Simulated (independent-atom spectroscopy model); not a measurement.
X-ray reflectivity of MoS₂ / GaN

Calculated: specular X-ray reflectivity by Parratt recursion with Névot-Croce roughness and Henke factors; no beam divergence or background; θ is the grazing angle of incidence, not 2θ. Photon energy 10000 eV; layers from the top.

| layer | density (g/cm³) | thickness (nm) | roughness of its top (nm) |
| --- | --- | --- | --- |
| MoS₂ | 4.65 | 4.97 | 0.63 |
| GaN | 6.15 | substrate | 0.24 |

```tsv
θ (°)	log₁₀ R
0.1	-0.01
0.15	-0.02
0.2	-0.03
0.25	-0.07
0.3	-1.15
0.35	-1.80
0.4	-2.22
0.45	-2.47
0.5	-2.61
0.55	-2.71
0.6	-2.81
0.65	-2.92
0.7	-3.05
0.75	-3.20
0.8	-3.37
0.85	-3.57
0.9	-3.80
0.95	-4.07
1	-4.36
1.05	-4.65
1.1	-4.85
1.15	-4.89
1.2	-4.85
1.25	-4.82
1.3	-4.81
1.35	-4.84
1.4	-4.91
1.45	-5.01
1.5	-5.16
1.55	-5.35
1.6	-5.60
1.65	-5.92
1.7	-6.38
1.75	-7.18
1.8	-8.22
1.85	-6.99
1.9	-6.60
1.95	-6.42
2	-6.35
2.05	-6.33
2.1	-6.37
2.15	-6.44
2.2	-6.55
2.25	-6.69
2.3	-6.85
2.35	-7.02
2.4	-7.17
2.45	-7.28
2.5	-7.34
2.55	-7.35
2.6	-7.34
2.65	-7.34
2.7	-7.35
2.75	-7.38
2.8	-7.42
2.85	-7.47
2.9	-7.54
2.95	-7.61
3	-7.68
3.05	-7.75
```

The reflectivity stays below one half from 0.3° on. Away from its ends the grid shows 2 minima deeper than 0.02 in log₁₀ R, and log₁₀ R is -7.7 at 3.05°.
